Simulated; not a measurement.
YSiNO2 in space group P4/mmm (No. 123; Y on 1b, Si on 1c, N on 1d, O on 2f) at seven volumes, the unnamed program at the r²SCAN level (PAW), shape and atoms relaxed at each. One row is withheld.

```
V (Å³/atom)  P (GPa)  gap on the k-mesh (eV)
-----------  -------  ----------------------
8.613          30.28                    2.03
8.897          18.58                    2.05
9.181              ?                       ?
9.465           0.01                    2.08
9.749          -7.32                    2.09
10.033        -13.59                    2.10
10.317        -18.94                    1.92
```

Fit the shown pressures and predict the withheld one.

P = (3/2)B₀(x^(7/2) − x^(5/2))[1 + (3/4)(B′ − 4)(x − 1)] with x = (V₀/V)^(2/3). Least squares on the six rows gives V₀ = 9.465 Å³/atom, B₀ = 263 GPa, B′ = 4.19. At V = 9.181, x = 1.0205 and P = 8.54 GPa. The run itself gave 8.57 GPa.

Do the same for the gap.

A parabola in y = ln(V/V₀) gives E_g = 2.11 + (-0.4)y + (-15)y² eV; at y = -0.0305 that is 2.10 eV. The run gave 2.07 eV. One parabola is a poor model here: the gap rises slowly up to 10.033 Å³/atom and then drops at 10.317, as it can when another band state becomes the edge. That last row bends the fit and lifts its prediction above both neighbouring rows (2.05 and 2.08 eV), between which the run's value lies.

The start of the workflow was typed in or built on a structure type; neither database checked (COD, Materials Project) lists it. COD files the formula under space group No. 15, 63, so this cell is another polymorph or a model. Its standing as an ambient phase is unchecked. The r²SCAN relaxation kept the symmetry of its start; whether a distortion lowers the energy is not shown. No spin polarisation was allowed. Scalar-relativistic: spin–orbit coupling is off unless named, which matters more the heavier the elements.

Potentials: the earlier of the program's two PAW sets. The files were generated under PBE; for other functionals the program regenerates the frozen cores, and for LDA and PBEsol the local potential too.
